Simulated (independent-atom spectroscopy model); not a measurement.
## X-ray reflectivity of SiO₂ / SrTiO₃ / La₂O₃ / MgF₂ / SiC

Model calculation of the specular X-ray reflectivity by Parratt recursion with Névot-Croce roughness and Henke factors; no beam divergence or background; θ is the grazing angle of incidence, not 2θ. Photon energy 8047.8 eV; layers from the top.

```tsv
layer	density (g/cm³)	thickness (nm)	roughness of its top (nm)
SiO₂	1.87	4.07	0.54
SrTiO₃	4.9	48.8	0.2
La₂O₃	5.99	5.36	0.53
MgF₂	2.71	25.6	0.53
SiC	3.21	substrate	0.46
```

(θ (°), log₁₀ R): (0.060, 0.00), (0.070, -0.01), (0.080, -0.01), (0.090, -0.01), (0.100, -0.01), (0.110, -0.01), (0.120, -0.01), (0.130, -0.01), (0.140, -0.01), (0.150, -0.01), (0.160, -0.02), (0.170, -0.02), (0.180, -0.02), (0.190, -0.02), (0.200, -0.02), (0.210, -0.03), (0.220, -0.03), (0.230, -0.04), (0.240, -0.04), (0.250, -0.05), (0.260, -0.05), (0.270, -0.07), (0.280, -0.08), (0.290, -0.11), (0.300, -0.17), (0.310, -0.35), (0.320, -0.66), (0.330, -0.62), (0.340, -1.04), (0.350, -1.41), (0.360, -0.97), (0.370, -1.02), (0.380, -1.51), (0.390, -2.37), (0.400, -1.70), (0.410, -1.44), (0.420, -1.47), (0.430, -1.72), (0.440, -2.39), (0.450, -3.35)

The reflectivity stays below one half from 0.31° on. Away from its ends the grid shows 3 minima deeper than 0.02 in log₁₀ R, and log₁₀ R is -3.3 at 0.45°.
